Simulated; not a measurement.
AgI (zinc blende, F-43m) under volume change, the unnamed program at the PBEsol level (PAW), scaled uniformly.

| V (Å³/atom) | E − E(relaxed) (meV/atom) | P (GPa) | gap on the k-mesh (eV) |
|---|---|---|---|
| 30.524 | 35.6 | 4.17 | 1.19 |
| 31.530 | ___ | ___ | ___ |
| 32.536 | 3.5 | 1.14 | 1.19 |
| 33.543 | 0.0 | 0.01 | 1.20 |
| 34.549 | 3.0 | -0.93 | 1.20 |
| 35.555 | ___ | ___ | ___ |
| 36.561 | 24.1 | -2.33 | 1.21 |

Question: What belongs in the gaps?

Answer: 
- 31.530, E − E(relaxed) (meV/atom): 14.8
- 31.530, P (GPa): 2.51
- 31.530, gap on the k-mesh (eV): 1.19
- 35.555, E − E(relaxed) (meV/atom): 11.3
- 35.555, P (GPa): -1.70
- 35.555, gap on the k-mesh (eV): 1.20

Question: What does a third-order Birch–Murnaghan fit give for V₀, B₀ and B′?

Answer: V₀ = 33.55 Å³/atom, B₀ = 34.2 GPa, B′ = 5.4.

The cell was relaxed with PBEsol under the symmetry of its start. No spin polarisation was allowed. Scalar-relativistic: spin–orbit coupling is off unless named, which matters more the heavier the elements.

Potentials: the earlier of the program's two PAW sets. The files were generated under PBE; for other functionals the program regenerates the frozen cores, and for LDA and PBEsol the local potential too.
